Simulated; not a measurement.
**Regular-solution view of (Sb,Bi) in the structure of Sb**

The calculation used DFT PBE+D3(BJ), scalar-relativistic, plane waves, PAW. Run with 420 eV cutoff, 6×9×9 k-mesh, Gaussian smearing of 0.10 eV, no spin polarisation.

Starting point, cell and atoms relaxed:

```
Sb
1.0
     0.00000    0.00000   -5.46189
    -4.97626   -2.87304    0.00000
     0.00000    5.74609    0.00000
Sb
6
Direct
  0.75000 0.66667 0.66667
  0.75000 0.00000 0.33333
  0.75000 0.33333 0.00000
  0.25000 0.33333 0.33333
  0.25000 0.66667 0.00000
  0.25000 0.00000 0.66667
```

Bi takes some of the 6 Sb sites (atoms counted from 1 above); cell and atoms relax within the symmetry of each ordered start. Mixing energies are taken at zero smearing, per mixed site, over the two end members in this structure (P6_3/mmc (194); 26.03 and 30.12 Å³/atom), which needn't be the usual structure of either. At x = 0.500 symmetry holds every atom in place, so bonds can't adjust to the two sizes, and ΔH, Ω and T_c can come out far too high.

Spin-orbit coupling is left out, which matters for the bands and energies of heavy elements.


```
x(Bi) sites with Bi  ΔH (meV/site)
0.333            4 6            7.6
0.500          4 5 6           14.5
0.833      1 2 3 4 5            4.6
```

Task: Read these as a regular solution, ΔH = Ω x(1 − x). What Ω does each fraction give, and does one Ω describe them?

Result:
```csv
x(Bi),x(1 − x),Ω (meV),ideal entropy (k_B/site)
0.333,0.2222,34,0.637
0.500,0.2500,58,0.693
0.833,0.1389,33,0.451
```

A least-squares fit gives Ω = 45 meV. The values spread by 25 meV, so the parabola is a rough summary: ordered cells differ in their arrangement as well as their fraction, and the curve can be lopsided.

Task: What does that say about mixing at finite temperature?

Result: Ω > 0 means a miscibility gap at low temperature. With ideal entropy the free energy Ωx(1 − x) + k_BT[x ln x + (1 − x) ln(1 − x)] loses its double well at T_c = Ω/2k_B = 260 K. At 1000 K the spinodal, x(1 − x) = k_BT/2Ω, has no solution, so the solution is stable at all fractions. The end members differ by 5.0 % in mean lattice spacing, so strain energy is a likely large part of Ω. The estimate takes small ordered cells for a random alloy and leaves out vibrations, short-range order, melting and other structures, so it gives a scale, not a phase diagram.

Cost: 5 runs of about 18 core-minutes in all, on Intel Xeon Platinum 8259CL (Skylake/Cascade Lake) (shared hosts).